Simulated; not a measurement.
According to plane-wave PAW PBEsol, Ge in the hexagonal phase (P6_3/mmc; Ge on 4e, Ge on 4f) relaxes to a = 4.004 Å, c = 13.145 Å. Ge on 4e has 4 nearest neighbours from 2.45 Å (tetrahedral); Ge on 4f has 4 nearest neighbours from 2.45 Å (tetrahedral).

Electronic character: no gap, with almost no states at the Fermi level (zero-gap or semimetallic).

The workflow started from a Materials Project entry (that database holds measured and hypothetical structures alike); the Crystallography Open Database copy checked does not list it. It is not the phase usual at ambient conditions (space group No. 227). The PBEsol relaxation kept the symmetry of its start; its stability against distortions is not shown here. Scalar-relativistic: spin–orbit coupling is off unless named, which matters more the heavier the elements.

Potentials: the later of the program's two PAW sets.
